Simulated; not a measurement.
Crystals of one structure type (cubic perovskite) and one family of elements, relaxed and computed with r²SCAN (plane waves, PAW); HSE06 gaps on those cells.

```json
[
 {"crystal": "CsCaBr3", "gap (eV)": "5.20", "HSE06 gap (eV)": "5.63"},
 {"crystal": "KCaF3", "gap (eV)": "7.14", "HSE06 gap (eV)": "8.38"},
 {"crystal": "CsCaF3", "gap (eV)": "8.05", "HSE06 gap (eV)": "?"},
 {"crystal": "KMgF3", "gap (eV)": "8.30", "HSE06 gap (eV)": "9.61"}
]
```

Problem. Fit a straight line to E_g(HSE06) against E_g and predict the withheld value.

Solution. Least squares on the 3 shown rows: E_g(HSE06) = 1.298 × E_g + (-1.057), with a scatter of 0.12. For CsCaF3 this gives 9.39. The run itself gave 9.24, a miss slightly larger than the scatter.

Standing as an ambient phase not checked: CsCaBr3, cubic perovskite; KCaF3, cubic perovskite; CsCaF3, cubic perovskite. All cells were relaxed under the symmetry of their starts (and spin orders); stability against distortions was not tested throughout. Spin–orbit coupling is left out wherever it is not named.

Potentials: the later of the program's two PAW sets.
